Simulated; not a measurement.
Input:

BaNbNO2:
```cif
data_BaNNbO2
_chemical_formula_sum 'Ba1 Nb1 N1 O2'
_space_group_name_H-M_alt 'P4/mmm'
_space_group_IT_number 123
_space_group_name_Hall '-P 4 2'
_cell_length_a 4.08552
_cell_length_b 4.08552
_cell_length_c 4.08814
_cell_angle_alpha 90.000
_cell_angle_beta 90.000
_cell_angle_gamma 90.000
loop_
_atom_site_label
_atom_site_type_symbol
_atom_site_symmetry_multiplicity
_atom_site_Wyckoff_symbol
_atom_site_fract_x
_atom_site_fract_y
_atom_site_fract_z
_atom_site_occupancy
Ba1 Ba 1 a 0.00000 0.00000 0.00000 1
Nb1 Nb 1 d 0.50000 0.50000 0.50000 1
N1 N 1 c 0.50000 0.50000 0.00000 1
O1 O 2 e 0.00000 0.50000 0.50000 1
```

This is the PBEsol-relaxed structure.

### Question
All from PBEsol (plane waves, PAW), unless another level is named. Give the electronic character.

### Answer
no gap, with almost no states at the Fermi level (zero-gap or semimetallic).

### Question
Give the formation energy from the elements (no fitted shifts).

### Answer
-2.28 eV/atom.

### Question
Give the HSE06 gap on the PBEsol cell.

### Answer
1.00 eV (a hybrid on a coarse mesh can open a false gap in a semimetal).

### Question
Next, the gap with spin–orbit coupling?

### Answer
none (metallic).

The first step of the workflow began from a Materials Project structure, measured or hypothetical; the Crystallography Open Database copy checked does not list it. With N and O taken as one species the cell has the higher symmetry Pm-3m, so it may be an ordered model of a mixed-site phase. Whether it is the stable phase at ambient conditions was not checked. The cell was relaxed with PBEsol under the symmetry of its start. At this level the phase is dynamically unstable (imaginary phonons). No spin polarisation was allowed. The references are the lowest solids computed at this level, not always the standard phases (solids in place of the gases). Spin–orbit coupling is left out wherever it is not named.

Potentials: the later of the program's two PAW sets.
